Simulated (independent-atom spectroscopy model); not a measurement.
Model calculation of the refractive index n = 1 − δ + i β from Henke atomic scattering factors, independent atoms; the tables cover 30 eV to 30 keV.

The intended calculation: Nd₂Th₂O₇, density 8.121 g/cm³, photon energy 2984.3 eV.

Question: This was typed. What does the program do?

```yaml
formula: Nd2Th2O7
density: 8.121   # g/cm3
photon_energy: 5   # eV
```

Answer: It refuses the input: photon energy outside the tables. The typed 5 eV is below 30 eV. The sound input gives δ = 1.285e-04 and β = 2.173e-05.
